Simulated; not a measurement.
NbN (rock salt) is sheared across one {110} plane: the third cell vector gains the shift, so faults repeat every 4.7 Å. The cut lies between planes 1.56 Å apart; the cell height is held.

```
CELL_PARAMETERS angstrom
      3.11946     0.00000     0.00000
      0.00000     4.41158     0.00000
      1.55973     2.20579     4.67919
ATOMIC_POSITIONS crystal
  N  0.00000 0.00000 0.83333
  N  0.33333 0.33333 0.16667
  N  0.66667 0.66667 0.50000
  Nb 0.00000 0.50000 0.83333
  Nb 0.33333 0.83333 0.16667
  Nb 0.66667 0.16667 0.50000
```

In-plane vectors a = (3.119, 0.000) Å, b = (0.000, 4.412) Å, area 13.76 Å². The shift is s times the vector a (length 3.119 Å), so s = 1 restores the start. Atoms relax along the normal only. γ = [E(shift) − E(0)] / area.

All values below come from r2SCAN (plane waves to 500 eV, PAW, scalar-relativistic). k mesh 13×13×13 (Γ-centred), Fermi-Dirac smearing 0.05 eV. E is the zero-smearing estimate. Compression counts positive. Some relaxations began with atoms very close together and may have settled on another branch. With partly filled bands, the k mesh leaves noise in γ, roughly 0.02 J/m² as judged from a few cases. Faults lie only 4.7 Å apart, and holding the cell height raises γ above its relaxed value. NbN is run without spin polarisation. NbN was relaxed with its symmetry unable to fall. The PAW data are the program's earlier set. This is a high-temperature form of NbN. The zero of γ is zero shift.

```json
[
 {"shift (Å)": "0.000", "γ (meV/Å²)": "0", "σ normal to the fault (GPa)": "0.1"},
 {"shift (Å)": "0.260", "γ (meV/Å²)": "25", "σ normal to the fault (GPa)": "7.4"},
 {"shift (Å)": "0.520", "γ (meV/Å²)": "70", "σ normal to the fault (GPa)": "23.7"},
 {"shift (Å)": "0.780", "γ (meV/Å²)": "…", "σ normal to the fault (GPa)": "40.0"},
 {"shift (Å)": "1.040", "γ (meV/Å²)": "…", "σ normal to the fault (GPa)": "53.8"},
 {"shift (Å)": "1.300", "γ (meV/Å²)": "140", "σ normal to the fault (GPa)": "…"},
 {"shift (Å)": "1.560", "γ (meV/Å²)": "141", "σ normal to the fault (GPa)": "63.4"},
 {"shift (Å)": "1.820", "γ (meV/Å²)": "140", "σ normal to the fault (GPa)": "…"},
 {"shift (Å)": "2.080", "γ (meV/Å²)": "…", "σ normal to the fault (GPa)": "53.8"},
 {"shift (Å)": "2.340", "γ (meV/Å²)": "…", "σ normal to the fault (GPa)": "40.0"},
 {"shift (Å)": "2.600", "γ (meV/Å²)": "70", "σ normal to the fault (GPa)": "23.7"},
 {"shift (Å)": "2.860", "γ (meV/Å²)": "25", "σ normal to the fault (GPa)": "7.4"}
]
```

Q: Fill in the missing entries.

A: 
- 0.780, γ (meV/Å²): 108
- 1.040, γ (meV/Å²): 131
- 1.300, σ normal to the fault (GPa): 61.4
- 1.820, σ normal to the fault (GPa): 61.4
- 2.080, γ (meV/Å²): 131
- 2.340, γ (meV/Å²): 108

(The slope of γ gives the shear force per area between the displaced halves; near zero shift its curvature is an elastic stiffness.)
